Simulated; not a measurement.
AlNi3B (anti-perovskite, Pm-3m), plane-wave PAW r²SCAN, all energies at zero smearing, with the estimated change up to a 700 eV cutoff added, with one set of potentials and settings (totals compare only within such a set). Cell of 5 atoms (1 Al, 3 Ni, 1 B): -18234.336 eV.

```csv
element,reference phase,E (eV/atom)
Al,"Fm-3m, 1 atoms in the cell",-540.4106
Ni,"Fm-3m, 1 atoms in the cell, spin-polarised",-5845.2921
B,"R-3m, 12 atoms in the cell",-156.5545
```

Formation energy per atom, worked out: (-18234.336 − 1×(-540.4106) − 3×(-5845.2921) − 1×(-156.5545))/5 = -0.299 eV/atom (-29 kJ per mol of atoms), at 0 K, without zero-point energy or fitted corrections.

The start of the workflow was typed in or built on a structure type; neither database checked (COD, Materials Project) lists it. Its standing as an ambient phase is unchecked. The r²SCAN relaxation kept the symmetry of its start; whether a distortion lowers the energy is not shown. The workflow began spin-polarised and lost its moments. The references are the lowest solids computed at this level, not always the standard phases.

Potentials: the earlier of the program's two PAW sets. The files were generated under PBE; for other functionals the program regenerates the frozen cores, and for LDA and PBEsol the local potential too.
